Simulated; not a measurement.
Given:

BN:
```
BN
1.0
    0.00000     3.33235     2.16201
    1.25007     0.00000     2.16201
    1.25007     3.33235     0.00000
B N
1 1
Direct
  0.00011   0.00011   0.99989
  0.66659   0.66659   0.33341
```

This is the r²SCAN+D4-relaxed structure.

Task: All from r²SCAN+D4 (plane waves, PAW), unless another level is named. Predict the Bader charges.

Result: B +2.30, N -2.30 e.

Space group Fmm2. The first step of the workflow began from a Materials Project structure, measured or hypothetical; the Crystallography Open Database copy checked does not list it. It is not the phase usual at ambient conditions (space group No. 186, 194, 216). The cell was relaxed with r²SCAN+D4 under the symmetry of its start; its stability against distortions is not shown here.

Potentials: the later of the program's two PAW sets.
